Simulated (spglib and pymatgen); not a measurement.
**Li: one structure**

```
CELL_PARAMETERS angstrom
      3.01480     0.00000     0.00000
     -1.50740     2.61089     0.00000
      0.00000     0.00000     5.10832
ATOMIC_POSITIONS crystal
  Li 0.33333 0.66667 0.25000
  Li 0.66667 0.33333 0.75000
```

Compute the reciprocal basis b1, b2, b3 (a_i·b_j = 2π δ_ij).

rows in 1/Å:
```
2.0841  1.2033  0.0000
0.0000  2.4065  0.0000
0.0000  0.0000  1.2300
```

Zone volume 6.169 Å⁻³.

How many irreducible k-points remain of a Γ-centred 9×9×5 mesh, with time reversal?

36 of 405.

Which high-symmetry points and path would a band plot use?

One answer among several that fit: the path of Hinuma et al. (seekpath, lattice type hP2): Γ–M, M–K, K–Γ, Γ–A, A–L, L–H, H–A, L–M, H–K.

| point | k1 | k2 | k3 |
|---|---|---|---|
| Γ | 0.0000 | 0.0000 | 0.0000 |
| M | 0.5000 | 0.0000 | 0.0000 |
| K | 0.3333 | 0.3333 | 0.0000 |
| A | 0.0000 | 0.0000 | 0.5000 |
| L | 0.5000 | 0.0000 | 0.5000 |
| H | 0.3333 | 0.3333 | 0.5000 |

Coordinates from mp-10173 of the Materials Project (computed, not measured). Worked out with spglib and pymatgen to 0.01 Å.
